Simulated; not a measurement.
**Question.** LiF (zinc blende, F-43m) is relaxed with DFT-PBEsol with PAW potentials. What lattice parameters of the conventional cell result?

**Answer.** a = 4.310 Å.

**Question.** Is it a metal or does it have a gap at this level?

**Answer.** A gap of 7.68 eV, direct.

The start of the workflow was typed in or built on a structure type; neither database checked (COD, Materials Project) lists it. It is not the phase usual at ambient conditions (space group No. 225). The PBEsol relaxation kept the symmetry of its start; phonons on a q-mesh show no instability.

Potentials: the earlier of the program's two PAW sets. The files were generated under PBE; for other functionals the program regenerates the frozen cores, and for LDA and PBEsol the local potential too.
